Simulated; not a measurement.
An ordered 4-atom cell of Li2ClF on the rocksalt lattice (R-3m) (r2SCAN geometry), in the program:

```cif
data_structure
_symmetry_space_group_name_H-M 'R-3m:H'
_symmetry_Int_Tables_number 166
_cell_length_a 3.2876
_cell_length_b 3.2876
_cell_length_c 15.7913
_cell_angle_alpha 90.000
_cell_angle_beta 90.000
_cell_angle_gamma 120.000
_cell_volume 147.81
loop_
_atom_site_label
_atom_site_type_symbol
_atom_site_symmetry_multiplicity
_atom_site_Wyckoff_symbol
_atom_site_fract_x
_atom_site_fract_y
_atom_site_fract_z
_atom_site_occupancy
F1 F 3 a 0.00000 0.00000 0.00000 1
Cl1 Cl 3 b 0.66667 0.33333 0.83333 1
Li1 Li 6 c 0.33333 0.66667 0.93003 1
```

G0W0@PBE with 185 empty bands, a screening cutoff of 140 eV and a 4×4×4 mesh (PAW, contour deformation) gives 7.669 eV over the mesh points, from a PBE gap of 4.858 eV; it sums over 195 bands with 191 plane waves in the screening and a wave cutoff of 420 eV. G0W0 values are finite-basis, finite-mesh values. Note: simulated data, non-magnetic, for a generated structure that need not be the stable one.

Problem. Estimate the gap with starting point HSE06.

Solution. 8.369 eV (+0.700 eV), from a Kohn-Sham gap of 6.307 eV.

Problem. Another run gave a Kohn-Sham gap of 4.858 eV and a G0W0 gap of 7.651 eV, summing over 195 bands with 191 plane waves in the screening and a wave cutoff of 420 eV. What was changed?

Solution. Frequency model Godby-Needs pole. Only the quasiparticle gap differs.

Run times: 3 timed runs behind this (inputs of 4 atoms) needed 40 s to 1.8 min of wall time each, on 2 threads of Arm Neoverse V1. Launch command: `dft run input.yaml --threads 2 --pin off --max-ram 3686MiB --backend cpu --events-out ev --progress --plain --runs-dir out`. The hosts were shared, so the times are rough. The program was a development build.
